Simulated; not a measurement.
A starting guess for Na₂S:

```xyz
3
Lattice="0.0000 3.2735 3.2735 3.2735 0.0000 3.2735 3.2735 3.2735 0.0000" Properties=species:S:1:pos:R:3 pbc="T T T"
Na     1.6367     1.6367     1.6367
Na     4.9102     4.9102     4.9102
S      0.0000     0.0000     0.0000
```

### Question
What pressure does plane-wave PAW r²SCAN find here?

### Answer
-0.5 GPa.

### Question
Cell and atoms are relaxed under the start's symmetry. What changes?

### Answer
The volume shrinks by 1.6 % and the energy changes by -1 meV/atom; space group Fm-3m. Structure at the end of this first relaxation, on a coarse k-mesh:
```xyz
3
Lattice="0.0000 3.2556 3.2556 3.2556 0.0000 3.2556 3.2556 3.2556 0.0000" Properties=species:S:1:pos:R:3 pbc="T T T"
Na     1.6278     1.6278     1.6278
Na     4.8834     4.8834     4.8834
S      0.0000     0.0000     0.0000
```

Symmetry was held in the r²SCAN relaxation.

Potentials: the later of the program's two PAW sets.
